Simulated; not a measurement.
CdNi3N:
```
CELL_PARAMETERS angstrom
      3.85637     0.00000     0.00000
      0.00000     3.85637     0.00000
      0.00000     0.00000     3.85637
ATOMIC_POSITIONS crystal
  Cd 0.00000 0.00000 0.00000
  Ni 0.50000 0.50000 0.00000
  Ni 0.00000 0.50000 0.50000
  Ni 0.50000 0.00000 0.50000
  N  0.50000 0.50000 0.50000
```

Relaxed with PBE. Special points in fractions of this cell's reciprocal vectors: Γ (0.000, 0.000, 0.000); X (0.000, 0.500, 0.000); M (0.500, 0.500, 0.000); R (0.500, 0.500, 0.500).

Q: List the band energies nearest the Fermi level at these points for DFT-PBE with PAW potentials.

A: In eV from the Fermi level; about four levels below and three above (degenerate sets whole), none deeper than 8.9 eV; points with the same levels are listed once.

```json
[
 {"k": "Γ", "below": "-0.61 -0.61 -0.61 -0.38", "above": "1.28 3.83 3.83 3.83"},
 {"k": "X", "below": "-0.90 -0.61 -0.51 -0.51", "above": "1.50 2.30 5.20 5.20"},
 {"k": "M", "below": "-0.95 -0.18 -0.14 -0.14", "above": "0.10 3.88 3.88"},
 {"k": "R", "below": "-0.85 -0.85 -0.57 -0.57 -0.57", "above": "1.00 1.00 1.00"}
]
```

Space group Pm-3m (anti-perovskite). The first step of the workflow began from a Materials Project structure, measured or hypothetical; the Crystallography Open Database files this formula in space group No. 221, but the cells were not matched. Whether it is the stable phase at ambient conditions was not checked. The PBE relaxation kept the symmetry of its start; its stability against distortions is not shown here. No spin polarisation was allowed. With an odd number of electrons in the cell and no spin polarisation, the count alone makes it a metal. Spin–orbit coupling is left out wherever it is not named.

Potentials: the later of the program's two PAW sets.
